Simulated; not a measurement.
ZrS₂:
Space group P-3m1 (No. 164); a = 3.680 Å, b = 3.680 Å, c = 5.933 Å, α = 90.00°, β = 90.00°, γ = 120.00°

```tsv
atom	site	symmetry	x	y	z
Zr	1a	-3m.	0.0000	0.0000	0.0000
S	2d	3m.	0.3333	0.6667	0.2424
```

Relaxed with r²SCAN+D4.

Q: Give the optical modes at the zone centre with their infrared activity from DFPT, the unnamed program at the r²SCAN+D4 level (PAW).

A: Transverse frequencies, without the LO–TO term; a row sums one degenerate level.

```tsv
ω (cm⁻¹)	degeneracy	IR ((D/Å)²/amu)	activity	symmetry
161	2	55.80	IR	Eu
255	2	0.00	IR-inactive	Eg
321	1	0.00	IR-inactive	A1g
328	1	2.24	IR	A2u
```

Q: How high does the top mode go among those that the LO–TO term moves?

A: 342 cm⁻¹ for q along x, 342 cm⁻¹ for q along y, 349 cm⁻¹ for q along z.

The cell was relaxed with r²SCAN+D4 under the symmetry of its start; phonons on a q-mesh show no instability. The run is not spin-polarised.

Potentials: the later of the program's two PAW sets.
